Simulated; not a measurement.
Problem. GaCo (CsCl type, space group No. 221) is relaxed with the unnamed program at the r²SCAN level (PAW). What lattice parameters of the conventional cell result?

Solution. a = 2.850 Å.

These are the values of the symmetrised cell.

Space group Pm-3m (CsCl type). The cell was relaxed with r²SCAN under the symmetry of its start. Spin order of the final state: ferromagnetic, the only order run, not a proven ground state. The cell computed holds one magnetic atom, so no antiferromagnetic order was within reach. Other orbital occupations within this spin state were not tried.

Potentials: the later of the program's two PAW sets.
